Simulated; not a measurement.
PtAs2 (space group Pa-3)

```
PtAs2
1.0
    5.94345     0.00000     0.00000
    0.00000     5.94345     0.00000
    0.00000     0.00000     5.94345
As Pt
8 4
Direct
  0.38305   0.38305   0.38305
  0.61695   0.61695   0.61695
  0.11695   0.61695   0.88305
  0.88305   0.38305   0.11695
  0.88305   0.11695   0.61695
  0.11695   0.88305   0.38305
  0.61695   0.88305   0.11695
  0.38305   0.11695   0.88305
  0.00000   0.00000   0.00000
  0.50000   0.00000   0.50000
  0.50000   0.50000   0.00000
  0.00000   0.50000   0.50000
```

These are LDA (plane waves to 420 eV, PAW, scalar-relativistic) values and carry that method's errors. DFPT wavenumbers on a 6×6×6 k mesh, in cm⁻¹; i marks imaginary ones, q is in fractions of the reciprocal vectors of the cell shown, and the three acoustic modes at Γ are left out. The non-analytic (LO-TO) term is not included, so polar modes at Γ have their transverse values. PtAs2 is run without spin polarisation. PtAs2 was relaxed with its symmetry unable to fall. Spin-orbit coupling is left out, though Pt is heavy.

Q: Is the structure dynamically stable at Γ?

A: No imaginary mode at these points (lowest 103 cm⁻¹ at Γ); other wave vectors were not tested.

Q: List the wavenumbers at Γ, with degeneracies.

A: 
```
q                                                                                                           wavenumbers (cm⁻¹)
-  ---------------------------------------------------------------------------------------------------------------------------
Γ  103, 108 (×3), 116 (×2), 153 (×3), 171, 177 (×3), 208 (×2), 217 (×3), 240 (×3), 249 (×2), 253 (×3), 260 (×3), 269, 284 (×3)
```
